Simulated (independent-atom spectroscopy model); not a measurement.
Simulated: specular X-ray reflectivity by Parratt recursion with Névot-Croce roughness and Henke factors; no beam divergence or background; θ is the grazing angle of incidence, not 2θ. Photon energy 6930.3 eV (λ = 1.7890 Å).

Problem. A film of GaP lies on MgO (density 3.58 g/cm³, roughness 0.33 nm). What thickness, density and surface roughness give this curve?

(θ (°), log₁₀ R): (0.100, -0.01), (0.150, -0.02), (0.200, -0.03), (0.250, -0.04), (0.300, -0.11), (0.350, -0.90), (0.400, -1.26), (0.450, -1.72), (0.500, -1.90), (0.550, -2.03), (0.600, -2.27), (0.650, -2.54), (0.700, -2.64), (0.750, -2.70), (0.800, -2.86), (0.850, -3.09), (0.900, -3.21), (0.950, -3.23), (1.000, -3.31), (1.050, -3.50), (1.100, -3.68), (1.150, -3.71), (1.200, -3.72), (1.250, -3.84), (1.300, -4.04), (1.350, -4.15), (1.400, -4.13), (1.450, -4.17), (1.500, -4.32), (1.550, -4.52), (1.600, -4.55), (1.650, -4.52), (1.700, -4.60), (1.750, -4.79), (1.800, -4.95), (1.850, -4.93), (1.900, -4.91), (1.950, -5.02), (2.000, -5.24), (2.050, -5.35), (2.100, -5.28), (2.150, -5.29), (2.200, -5.46), (2.250, -5.69), (2.300, -5.72), (2.350, -5.64), (2.400, -5.69), (2.450, -5.91), (2.500, -6.14), (2.550, -6.07), (2.600, -6.00), (2.650, -6.10), (2.700, -6.39), (2.750, -6.56), (2.800, -6.42), (2.850, -6.37), (2.900, -6.54), (2.950, -6.89), (3.000, -6.95), (3.050, -6.76)

Solution. The curve was made with thickness 21.6 nm, density 3.71 g/cm³ and roughness 0.53 nm. In a fit the fringe spacing fixes the thickness, the fringe contrast, and the critical angle where the film's is the higher one, the density, and the decay at high angle the roughness. Three successive clear minima on this grid, from 2.5° to 3°, give λ/(2Δsin θ) ≈ 21 nm without a refraction correction.
